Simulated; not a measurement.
## Kick test of a cell of Sn2O

The structure comes from a proposed guess, relaxed at this level; another structure or a mixture of phases may lie lower.

Theory: DFT PBE, scalar-relativistic, plane waves, PAW. Cutoff 420 eV; k points 8×8×4 on the computed 6-atom cell (Γ-centred); Gaussian smearing, width 0.10 eV; no spin polarisation.

The cell below (6 atoms, space group P4/nmm (No. 129)) is relaxed within its symmetry.

```cif
data_structure
_symmetry_space_group_name_H-M 'P 1'
_symmetry_Int_Tables_number 1
_cell_length_a 3.7302
_cell_length_b 3.7302
_cell_length_c 9.7127
_cell_angle_alpha 90.000
_cell_angle_beta 90.000
_cell_angle_gamma 90.000
_cell_volume 135.15
loop_
_atom_site_label
_atom_site_type_symbol
_atom_site_fract_x
_atom_site_fract_y
_atom_site_fract_z
_atom_site_occupancy
Sn1 Sn 0.50000 0.00000 0.87502 1
Sn2 Sn 0.00000 0.50000 0.12498 1
Sn3 Sn 0.50000 0.00000 0.39771 1
Sn4 Sn 0.00000 0.50000 0.60229 1
O1 O 0.50000 0.50000 0.00000 1
O2 O 0.00000 0.00000 0.00000 1
```

For the test a repeat of it with 12 atoms (edges 3.73, 7.46, 9.71 Å) was strained at random (σ = 1.5 % a component), the atoms were moved at random (σ = 0.05 Å), and all was relaxed again on a coarse 6×4×2 mesh (in the run’s order of axes) with 0.20 eV smearing, with no symmetry imposed.

No dispersion correction is applied, so the spacing and binding between layers, chains or molecules are poorly described.

**Question.** Does it come back?

**Answer.** It doesn't return. The energy falls by 3 meV/atom on that mesh, the volume changes by 2.8 %, and the end has space group P2_1/m (No. 11) at a loose tolerance. Relaxed again on an 8×4×4 mesh with 0.10 eV smearing, the new structure lies 9 meV/atom below the first (mesh in the axes of the run's cell; the cell below is made exact in the group named). Space group P-1 (No. 2), triclinic, a = 3.963 Å, b = 7.176 Å, c = 9.956 Å, α = 85.9°, β = 89.6°, γ = 89.1°. Sn on its first site is surrounded by 4 O at 2.22–2.26 Å, 6 Sn at 3.56–3.62 Å and 6 Sn at 3.87–4.14 Å; around Sn on its second site lie 4 O at 2.20–2.27 Å, 8 Sn at 3.56–3.73 Å and 4 Sn at 3.96–4.06 Å; Sn on its third site is surrounded by 4 Sn at 3.06–3.35 Å; O on its first site is surrounded by 4 Sn at 2.22–2.26 Å and 4 O at 2.66–2.70 Å; 2 more sites not described.

```
CELL_PARAMETERS angstrom
3.96294 0.00000 0.00000
0.11048 7.17473 0.00000
0.06607 0.70482 9.93086
ATOMIC_POSITIONS crystal
Sn 0.24772 0.11076 0.12211
Sn 0.24924 0.61495 0.11878
Sn 0.75228 0.88924 0.87789
Sn 0.75076 0.38505 0.88122
Sn 0.28767 0.16028 0.58251
Sn 0.23433 0.60313 0.59907
Sn 0.71233 0.83972 0.41749
Sn 0.76567 0.39687 0.40093
O 0.74979 0.12294 0.01289
O 0.74991 0.62523 0.00750
O 0.25021 0.87706 0.98711
O 0.25009 0.37477 0.99250
```

Wall-clock times, where recorded: PBE single point (12 atoms), 15 s; PBE cell relaxation (3 runs, 6 to 12 atoms), 17 s to 12 min each. They ran on one thread of Intel Xeon 6975P-C (Granite Rapids). Launch command: `dft run input.yaml --threads 1 --pin off --max-ram 2560MiB --backend cpu --events-out ev --progress --plain --runs-dir out`. Each time covers all that its run computed. The hosts were shared, and the program was a development build.
